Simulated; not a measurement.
GaN:
```
GaN
1.0
    0.00000     2.22759     2.22759
    2.22759     0.00000     2.22759
    2.22759     2.22759     0.00000
Ga N
1 1
Cartesian
  0.00000   0.00000   0.00000
  1.11380   1.11380   1.11380
```

Cartesian axes are those of the cell as given.

Q: Give the high-frequency dielectric tensor and the Born effective charge tensors of the independent atoms from DFPT, LDA in a plane-wave PAW code.

A: 
ε∞:
```
5.76  0.00  0.00
0.00  5.76  0.00
0.00  0.00  5.76
```
Z* of atom 1 (Ga), rows: field, columns: displacement, in e:
```
2.63  0.00  0.00
0.00  2.63  0.00
0.00  0.00  2.63
```
Z* of atom 2 (N), rows: field, columns: displacement, in e:
```
-2.63   0.00   0.00
 0.00  -2.63   0.00
 0.00   0.00  -2.63
```

Space group F-43m (zinc blende). The cell was relaxed with LDA under the symmetry of its start; phonons on a q-mesh show no instability. Spin–orbit coupling is left out wherever it is not named.

Potentials: the earlier of the program's two PAW sets. The files were generated under PBE; for other functionals the program regenerates the frozen cores, and for LDA and PBEsol the local potential too.
